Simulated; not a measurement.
La₂O₃:
```xyz
5
Lattice="3.8831 0.0000 0.0000 -1.9416 3.3629 0.0000 0.0000 0.0000 5.9510" Properties=species:S:1:pos:R:3 pbc="T T T"
La     1.9416     1.1210     4.4991
La     0.0000     2.2419     1.4519
O      1.9416     1.1210     2.1031
O      0.0000     2.2419     3.8479
O      0.0000     0.0000     0.0000
```

Cartesian axes are those of the cell as given.

### Question
Give the high-frequency dielectric tensor and the Born effective charge tensors of the independent atoms from DFPT, the unnamed program at the LDA level (PAW).

### Answer

ε∞:
```
4.92  0.00  0.00
0.00  4.92  0.00
0.00  0.00  4.87
```
Z* of atom 1 (La), rows: field, columns: displacement, in e:
```
4.22  0.00  0.00
0.00  4.22  0.00
0.00  0.00  3.87
```
Z* of atom 3 (O), rows: field, columns: displacement, in e:
```
-2.85   0.00   0.00
 0.00  -2.85   0.00
 0.00   0.00  -2.59
```
Z* of atom 5 (O), rows: field, columns: displacement, in e:
```
-2.74   0.00   0.00
 0.00  -2.74   0.00
 0.00   0.00  -2.57
```

Born charges measure polarisation by displacement and can exceed static charges by far.

Space group P-3m1 (La2O3 or Ni2Al3 type). The LDA relaxation kept the symmetry of its start; phonons on a q-mesh show no instability. Scalar-relativistic: spin–orbit coupling is off unless named, which matters more the heavier the elements.

Potentials: the earlier of the program's two PAW sets. The files were generated under PBE; for other functionals the program regenerates the frozen cores, and for LDA and PBEsol the local potential too.
